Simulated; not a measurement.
In DFT-r²SCAN with PAW potentials, NiTe₂ in the CdI2 type structure (P-3m1) relaxes to a = 3.858 Å, c = 5.471 Å. Ni has 6 nearest neighbours from 2.58 Å (octahedral); Te has 3 nearest neighbours from 2.58 Å (trigonal pyramidal). Against the elements it lies at -0.23 eV/atom, with no fitted shifts.

Electronic character: metallic (no gap).

The first step of the workflow began from a Materials Project structure, measured or hypothetical; the Crystallography Open Database files this formula in space group No. 164, but the cells were not matched. Whether it is the stable phase at ambient conditions was not checked. The cell was relaxed with r²SCAN under the symmetry of its start; its stability against distortions is not shown here. The run is not spin-polarised. A crystal of weakly bound layers computed without a dispersion correction: the cell and the soft elastic constants depend strongly on that. The references are the lowest solids computed at this level, not always the standard phases. Spin–orbit coupling is left out wherever it is not named.

Potentials: the later of the program's two PAW sets.
